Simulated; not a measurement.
One crystal and one scan (energy against volume) at two levels, PBE (plane waves to 420 eV, PAW, scalar-relativistic) and r2SCAN (plane waves to 500 eV, PAW, scalar-relativistic), each from its own relaxed cell and on its own mesh. The cell shown is that of PBE.

ScPt3 (Cu3Au type)

```yaml
crystal:
  lattice:
    - [4.00578, 0.00000, 0.00000]
    - [0.00000, 4.00578, 0.00000]
    - [0.00000, 0.00000, 4.00578]
  atoms:
    - { symbol: Sc, position: [0.00000, 0.00000, 0.00000] }
    - { symbol: Pt, position: [0.50000, 0.50000, 0.00000] }
    - { symbol: Pt, position: [0.00000, 0.50000, 0.50000] }
    - { symbol: Pt, position: [0.50000, 0.00000, 0.50000] }
```

E(V) scan at fixed shape, V₀ the volume above. Symmetry pins the atoms to their sites.

E stands for the smeared free energy. ScPt3 is run without spin polarisation. ScPt3 was relaxed with its symmetry unable to fall. Spin-orbit coupling is left out, though Pt is heavy. Percentages come from the unrounded values. Both scans cover V/V₀ from 0.900 to 1.100.

```tsv
quantity	PBE	r2SCAN	PBE − r2SCAN
Lattice constant a (Å)	4.006	3.978	+0.028 (+0.7 %)
Pressure at the smallest volume (GPa)	27.3	29.9	-2.6 (-9 %)
Energy cost of the largest compression (meV/atom)	123	132	-9 (-7 %)
Energy cost of the largest expansion (meV/atom)	82	88	-6 (-7 %)
Bulk modulus B₀ (third-order Birch-Murnaghan fit) (GPa)	198.6	217.7	-19.1 (-8.8 %)
Pressure derivative B₀′ (fit)	5.1	5.0	+0.1 (+1 %)
Pressure for 5 % compression (fit) (GPa)	11.6	12.7	-1.1 (-9 %)
```

PBE gives the higher value for: lattice constant a. PBE gives the lower value for: pressure at the smallest volume; energy cost of the largest compression; energy cost of the largest expansion; bulk modulus B₀; pressure for 5 % compression. They agree on: pressure derivative B₀′ (within 1.5 %). Neither level is exact: the differences show how much the result hangs on the functional.

ΔE (meV/atom), each from the relaxed starting cell of its own level:

```csv
V/V₀,PBE,r2SCAN
0.900,123,132
0.920,76,81
0.940,41,44
0.960,17,19
0.980,4,4
1.000,0,0
1.020,4,4
1.040,15,16
1.060,32,34
1.080,55,59
1.100,82,88
```

(A scan under strain: stresses follow from slopes of the energy per volume, elastic moduli from its curvatures.)
